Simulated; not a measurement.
Is this Zn₂CdSe₃ stable against decomposition?

The calculation used an electronic-structure code, DFT PBE, scalar-relativistic, plane waves, PAW. Settings: cutoff 420 eV, Γ-centred meshes spaced at most about 0.3 Å⁻¹ (2π included), Gaussian smearing. No spin polarisation.

The zero of energy is the elements' standard structures at the same level; no fitted shifts are applied.

These are static total energies at zero pressure. The reference form of Se is held partly by dispersion forces, which this level lacks.

The competitors are the elements and 9 reference phases of this chemical system (from databases or known types, among them CdSe, CdSe2, Zn3Cd, Zn3CdSe4, Zn4CdSe5, ZnCd3Se4, ZnCdSe2, ZnSe), relaxed at the same level; other known phases may be missing.

The candidate was reached from: Zn and Cd ordered on zinc blende sites.

```cif
data_structure
_symmetry_space_group_name_H-M 'P 1'
_symmetry_Int_Tables_number 1
_cell_length_a 4.1536
_cell_length_b 4.1536
_cell_length_c 10.2530
_cell_angle_alpha 90.000
_cell_angle_beta 90.000
_cell_angle_gamma 120.000
_cell_volume 153.19
loop_
_atom_site_label
_atom_site_type_symbol
_atom_site_fract_x
_atom_site_fract_y
_atom_site_fract_z
_atom_site_occupancy
Zn1 Zn 0.00000 0.00000 0.00734 1
Zn2 Zn 0.66667 0.33333 0.32503 1
Cd1 Cd 0.33333 0.66667 0.67089 1
Se1 Se 0.00000 0.00000 0.24949 1
Se2 Se 0.66667 0.33333 0.56636 1
Se3 Se 0.33333 0.66667 0.93090 1
```

The lowest competing mixture at this composition:

```csv
phase,space group,source,share of atoms,ΔE_f (eV/atom)
CdSe,F-43m (No. 216),Materials Project,0.3333,-0.633
ZnSe,F-43m (No. 216),Materials Project,0.6667,-0.713
```

Q: What are the hull's energy here, the candidate's formation energy and its margin?

A: The hull lies at -0.686 eV/atom, the weighted sum of the last column. The candidate has -0.664 eV/atom, which is 22 meV/atom above it (23 meV/atom from unrounded values). The candidate matches no cell in the subsets of the Crystallography Open Database and the Materials Project at hand. That margin is within the range where metastable phases are often made. Checks: no imaginary mode on a 2×2×1 q mesh.
